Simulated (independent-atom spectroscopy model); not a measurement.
Sm₄MgRh: electron backscattering and penetration

Material: Sm₄MgRh, density 7.129 g/cm³ (from a DFT-relaxed cell). Monte Carlo simulation with 6000 electron tracks, free-atom Dirac elastic cross sections and the Joy-Luo stopping power; no straggling, secondaries or channelling.

Beam tilt 0° from the normal.

| beam (keV) | backscatter coefficient | mean exit energy / beam energy | depth holding 99 % of tracks (nm) | median deposition depth (nm) | radius holding 90 % of exits (nm) |
| --- | --- | --- | --- | --- | --- |
| 3 | 0.40 | 0.73 | 80 | 24 | 36 |
| 5 | 0.41 | 0.74 | 170 | 47 | 80 |
| 30 | 0.44 | 0.75 | 2600 | 760 | 1400 |

Run: 1.2 s of CPU time on 1 thread of Intel(R) Xeon(R) Processor @ 2.60GHz (shared host), peak memory 0.87 GiB.
